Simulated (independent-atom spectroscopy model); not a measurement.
## X-ray reflectivity of BaTiO₃ / Sc / Ag / SrTiO₃ / GaN

Model calculation of the specular X-ray reflectivity by Parratt recursion with Névot-Croce roughness and Henke factors; no beam divergence or background; θ is the grazing angle of incidence, not 2θ. Photon energy 6930.3 eV; layers from the top.

```csv
layer,density (g/cm³),thickness (nm),roughness of its top (nm)
BaTiO₃,5.78,2.84,0.4
Sc,2.73,33,0.38
Ag,9.21,12.4,0.5
SrTiO₃,4.67,4.3,0.13
GaN,6.15,substrate,0.35
```

(θ (°), log₁₀ R): (0.070, -0.03), (0.090, -0.03), (0.110, -0.04), (0.130, -0.05), (0.150, -0.06), (0.170, -0.08), (0.190, -0.09), (0.210, -0.11), (0.230, -0.14), (0.250, -0.19), (0.270, -0.30), (0.290, -0.76), (0.310, -0.51), (0.330, -0.43), (0.350, -0.85), (0.370, -1.36), (0.390, -0.51), (0.410, -0.45), (0.430, -0.64), (0.450, -1.20), (0.470, -0.98), (0.490, -0.64), (0.510, -0.65), (0.530, -0.93), (0.550, -1.79), (0.570, -1.84), (0.590, -1.36), (0.610, -1.39), (0.630, -1.55), (0.650, -1.58), (0.670, -1.66), (0.690, -2.16), (0.710, -3.38), (0.730, -1.81), (0.750, -1.46), (0.770, -1.44), (0.790, -1.71), (0.810, -2.49), (0.830, -3.08), (0.850, -2.10)

The reflectivity stays below one half from 0.29° on. Away from its ends the grid shows 6 minima deeper than 0.02 in log₁₀ R, and log₁₀ R is -2.1 at 0.85°.
